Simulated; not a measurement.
## Relaxation of Ta8Si3C

Method: DFT r2SCAN, scalar-relativistic, plane waves, PAW. Run with 500 eV cutoff, 8×6×6 k-mesh, Gaussian smearing of 0.10 eV, no spin polarisation.

What was changed: 1 of 4 Si sites taken by C, cell and atoms relaxed.

Spin–orbit coupling is left out, which can shift energies with elements as heavy as these.

Command:

```bash
dft run input.yaml --threads 2 --pin off --max-ram 5120MiB --backend cpu --events-out ev --progress --plain --runs-dir out
```

Input:

```yaml
crystal:
  lattice:
    - [0.0, 0.0, 5.0571628136]
    - [-6.0073238383, 0.0, 0.0]
    - [0.0, -6.0073238383, 0.0]
  atoms:
    - { symbol: Ta, position: [0.0, 0.1661403813, 0.3338596187] }
    - { symbol: Ta, position: [0.5, 0.6661403813, 0.8338596187] }
    - { symbol: Ta, position: [0.0, 0.6661403813, 0.1661403813] }
    - { symbol: Ta, position: [0.5, 0.1661403813, 0.6661403813] }
    - { symbol: Ta, position: [0.5, 0.3338596187, 0.1661403813] }
    - { symbol: Ta, position: [0.0, 0.8338596187, 0.6661403813] }
    - { symbol: Ta, position: [0.5, 0.8338596187, 0.3338596187] }
    - { symbol: Ta, position: [0.0, 0.3338596187, 0.8338596187] }
    - { symbol: Si, position: [0.25, 0.0, 0.0] }
    - { symbol: C, position: [0.75, 0.5, 0.5] }
    - { symbol: Si, position: [0.75, 0.0, 0.0] }
    - { symbol: Si, position: [0.25, 0.5, 0.5] }
basis:
  ecutwfc: 500
kpoints:
  mp_grid: { grid: [8, 6, 6] }
hamiltonian:
  xc: r2scan
scf:
  occupations: { method: gaussian, width: 0.1 }
output:
  forces: true
  stress: true
  eigenvalues: true
relax:
  adjacent_minimum: "off"
  f_tol: 0.015
  max_steps: 60
  cell: { stress_tol: 0.15 }
```

F is the free energy. 

At step 2 the energy rises: a step can overshoot before the optimiser corrects it.

Steps:

```csv
step,F − F(1) (eV),largest force component (eV/Å),V (Å³/atom),P (GPa)
1,0.0000,0.909,15.209,1.52
2,0.0328,1.444,15.031,5.57
3,-0.4412,0.150,15.371,-1.94
4,-0.4621,0.019,15.263,-0.25
5,-0.4624,0.014,15.243,0.10
6,-0.4625,0.001,15.249,0.00
7,-0.4627,0.001,15.249,0.00
```

Relaxed structure:

```cif
data_structure
_symmetry_space_group_name_H-M 'P 1'
_symmetry_Int_Tables_number 1
_cell_length_a 5.0429
_cell_length_b 6.0237
_cell_length_c 6.0237
_cell_angle_alpha 90.000
_cell_angle_beta 90.000
_cell_angle_gamma 90.000
_cell_volume 182.98
loop_
_atom_site_label
_atom_site_type_symbol
_atom_site_fract_x
_atom_site_fract_y
_atom_site_fract_z
_atom_site_occupancy
Ta1 Ta 0.99285 0.17375 0.34479 1
Ta2 Ta 0.50715 0.65521 0.82625 1
Ta3 Ta 0.99285 0.65521 0.17375 1
Ta4 Ta 0.50715 0.17375 0.65521 1
Ta5 Ta 0.50715 0.34479 0.17375 1
Ta6 Ta 0.99285 0.82625 0.65521 1
Ta7 Ta 0.50715 0.82625 0.34479 1
Ta8 Ta 0.99285 0.34479 0.82625 1
Si1 Si 0.25000 0.00000 0.00000 1
C1 C 0.75000 0.50000 0.50000 1
Si2 Si 0.75000 0.00000 0.00000 1
Si3 Si 0.25000 0.50000 0.50000 1
```

The structure is tetragonal, space group P422 (No. 89). The conventional cell has a = 6.024 Å, b = 6.024 Å, c = 5.043 Å, α = 90.00°, β = 90.00°, γ = 90.00°. Ta (site symmetry 1) is surrounded by 1 C at 2.50 Å and 3 Si at 2.53 to 2.66 Å and 2 Ta at 2.81 to 2.85 Å. Si (site symmetry 422) is surrounded by 2 Si at 2.52 Å and 8 Ta at 2.66 Å. C (site symmetry 422) has 8 Ta at 2.50 Å and 2 Si at 2.52 Å as nearest neighbours. Si (site symmetry 422) has 2 Si at 2.52 Å and 8 Ta at 2.63 Å as nearest neighbours. Around Si (site symmetry 422) lie 2 C at 2.52 Å and 8 Ta at 2.53 Å.

The run converged. Time: 6.4 min on 2 threads of Arm Neoverse V2, on a shared host, peak memory 1.1 GiB.